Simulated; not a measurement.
TaC (rock salt, Fm-3m) under volume change, plane-wave PAW r²SCAN, scaled uniformly.

```tsv
V (Å³/atom)	E − E(relaxed) (meV/atom)	P (GPa)
10.108	112.0	38.94
10.441	47.1	23.89
10.774	11.2	11.02
11.107	0.0	-0.01
11.441	10.1	-9.45
11.774	38.3	-17.53
12.107	82.2	-24.45
```

Q: What does a third-order Birch–Murnaghan fit give for V₀, B₀ and B′?

A: V₀ = 11.11 Å³/atom, B₀ = 339 GPa, B′ = 4.2.

Symmetry was held in the r²SCAN relaxation. No spin polarisation was allowed. Scalar-relativistic: spin–orbit coupling is off unless named, which matters more the heavier the elements.

Potentials: the earlier of the program's two PAW sets. The files were generated under PBE; for other functionals the program regenerates the frozen cores, and for LDA and PBEsol the local potential too.
